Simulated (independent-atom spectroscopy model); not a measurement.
Calculated: angle-resolved photoelectron peak ratio of a uniform film on a substrate, with effective attenuation lengths from TPP-2M inelastic mean free paths (nominal band gaps) corrected for elastic scattering by the single-scattering albedo, Dirac-Hartree-Slater cross sections, magic-angle geometry in the dipole approximation. Angles are from the surface normal. Film InP (4.55 g/cm³) on GaAs (5.32 g/cm³), photon energy 5414.7 eV, peaks In 2p3/2 (film) and As 2p3/2 (substrate).

Attenuation lengths: 3.06 nm for the film peak in the film, 6.66 nm for the substrate peak in the film and 6.23 nm in the substrate.

Q: The model is R = R∞·[1 − exp(−d/(L_f cos θ))]/exp(−d/(L_s cos θ)), with L_f and L_s the lengths of the film and substrate peaks in the film, and R∞ = 2.300 the ratio of the two bulk signals. How thick is the film?

```
emission angle (°)  film/substrate ratio
                 0                 0.716
                10                 0.727
                20                 0.761
                30                 0.826
                40                 0.933
                45                  1.01
                50                  1.11
                55                  1.25
```

A: d = 0.96 nm. At normal emission 1 − exp(−d/L_f) = 0.269 and exp(−d/L_s) = 0.866, which gives R ≈ 0.716.
